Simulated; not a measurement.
Given:

TaP$_{2}$:
```cif
data_P4Ta2
_chemical_formula_sum 'Ta2 P4'
_space_group_name_H-M_alt 'P 1'
_space_group_IT_number 1
_cell_length_a 5.94393
_cell_length_b 5.94393
_cell_length_c 5.00829
_cell_angle_alpha 90.000
_cell_angle_beta 90.000
_cell_angle_gamma 148.020
loop_
_space_group_symop_operation_xyz
  'x, y, z'
loop_
_atom_site_label
_atom_site_type_symbol
_atom_site_fract_x
_atom_site_fract_y
_atom_site_fract_z
_atom_site_occupancy
Ta1 Ta 0.91059 0.08941 0.49908 1
Ta2 Ta 0.08941 0.91059 0.99908 1
P1 P 0.57392 0.42608 0.37966 1
P2 P 0.42608 0.57392 0.87966 1
P3 P 0.29714 0.70286 0.19627 1
P4 P 0.70286 0.29714 0.69627 1
```

This is the PBEsol-relaxed structure.

Q: All from PBEsol (plane waves, PAW), unless another level is named. Estimate the electronic character.

A: metallic (no gap).

Q: Next, the density of states at the Fermi level?

A: 0.61 states/eV per atom (mean over ±0.08 eV).

Q: What about the formation energy from the elements (no fitted shifts)?

A: -0.69 eV/atom.

Space group Cmc2_1. The start of the workflow was typed in or built on a structure type; neither database checked (COD, Materials Project) lists it. Whether it is the stable phase at ambient conditions was not checked. The PBEsol relaxation kept the symmetry of its start; whether a distortion lowers the energy is not shown. The run is not spin-polarised. The references are the lowest solids computed at this level, not always the standard phases. Spin–orbit coupling is left out wherever it is not named.

Potentials: the earlier of the program's two PAW sets. The files were generated under PBE; for other functionals the program regenerates the frozen cores, and for LDA and PBEsol the local potential too.
